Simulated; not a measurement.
# Structures of CaAlPd: which is lowest?

Plane-wave DFT with scalar-relativistic PAW potentials, cutoff 420 eV, Γ-centred meshes chosen by cell and gap, Gaussian smearing with energies taken to zero width. Every cell was relaxed (cell and atoms) in a run of its own, within the symmetry of its start. Functional: PBE.

Relaxed structures (starts from databases or built by putting these elements on another compound's sites):
A. P4/nmm, 6 atoms in the computed cell, a = 4.290 Å, c = 7.020 Å; sites (symmetry × multiplicity) Ca -4m2 × 2, Al 4mm × 2, Pd 4mm × 2; start: built
B. P4/nmm, 6 atoms in the computed cell, a = 4.478 Å, c = 6.855 Å; sites (symmetry × multiplicity) Ca 4mm × 2, Al 4mm × 2, Pd -4m2 × 2; start: built
C. P6_3/mmc, 6 atoms in the computed cell, a = 4.963 Å, c = 5.788 Å; sites (symmetry × multiplicity) Ca -6m2 × 2, Al -3m. × 2, Pd -6m2 × 2; start: built

**Question.** Rank them by energy. Could pressure change the order?

**Answer.**
```tsv
structure	group	E − E(lowest) (meV/atom)	V (Å³/atom)	gap on mesh (eV)
B	P4/nmm	0.0	22.91	0.00
C	P6_3/mmc	246	20.57	0.00
A	P4/nmm	462	21.53	0.00
```

B is lowest, 246 meV/atom under C. C is denser by 2.34 Å³/atom, so pressure favours it: ΔE/ΔV, with ΔE in eV and 1 eV/Å³ = 160.2 GPa, gives about 17 GPa for equal enthalpy if both cells were rigid; at such pressures compression changes ΔV much, so this is a scale only. Other structures may lie lower than all of these, and vibrations aren't counted.

Timing: 3 timed runs behind this (PBE cell relaxation; inputs of 6 atoms) took 1.7 to 7.6 min of wall time each, on one thread of Arm Neoverse V1. Launch command: `dft run input.yaml --threads 1 --pin off --max-ram 2560MiB --backend cpu --events-out ev --progress --plain --runs-dir out`. The hosts were shared with other jobs. The program was a development build.
